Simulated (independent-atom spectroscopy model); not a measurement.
Simulated microprobe data: single-scattering Monte Carlo (8000 tracks, Dirac elastic cross sections, Joy-Luo stopping), k-ratios against notional pure-element standards, absorption on the way out, no fluorescence or Coster-Kronig feeding. H to Be give no line.

Task: At 25 keV and take-off angle 40° a compound of density 7.446 g/cm³ gives the k-ratios La Lα 0.289, Si Kα 0.0769, Ru Lα 0.410. It holds only these elements. What is its simplest formula?

Result: The composition follows by iterating the matrix correction: LaSi₂Ru₂, with mass fractions La 35.0 %, Si 14.1 %, Ru 50.9 %. The matrix corrections, mass fraction over k-ratio, are La 1.21, Si 1.84, Ru 1.24; the escaping fractions of the generated X-rays are La 0.75, Si 0.36, Ru 0.58.

Run: 1.0 s of CPU time on 1 thread of Intel(R) Xeon(R) Processor @ 2.60GHz (shared host), peak memory 0.87 GiB. The time includes the standards where they had not yet been cached.
